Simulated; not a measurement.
Consider the following.

FeSbO4:
```yaml
crystal:
  lattice:
    - [3.23589, -3.38372, 0.00000]
    - [3.23589, 3.38372, 0.00000]
    - [0.00000, 0.00000, 3.05588]
  atoms:
    - { symbol: Fe, position: [0.50000, 0.50000, 0.50000] }
    - { symbol: Sb, position: [0.00000, 0.00000, 0.00000] }
    - { symbol: O, position: [0.30771, 0.30771, 0.00000] }
    - { symbol: O, position: [0.69229, 0.69229, 0.00000] }
    - { symbol: O, position: [0.19344, 0.80656, 0.50000] }
    - { symbol: O, position: [0.80656, 0.19344, 0.50000] }
```
The run is spin-polarised, in the one order tried: ferromagnetic.

This is the PBEsol-relaxed structure.

### Question
All from PBEsol (plane waves, PAW), unless another level is named. Give the Bader charges.

### Answer
Fe +1.75, Sb +2.85, O -1.18 to -1.12 e.

Space group Cmmm. The first step of the workflow began from a Materials Project structure, measured or hypothetical; the Crystallography Open Database copy checked does not list it. Its standing as an ambient phase is unchecked. The cell was relaxed with PBEsol under the symmetry of its start; its stability against distortions is not shown here. Magnetic state: ferromagnetic, the only order run, not a proven ground state. The cell computed holds one magnetic atom, so no antiferromagnetic order was within reach. No Hubbard U is applied. Spin–orbit coupling is left out wherever it is not named.

Potentials: the later of the program's two PAW sets.
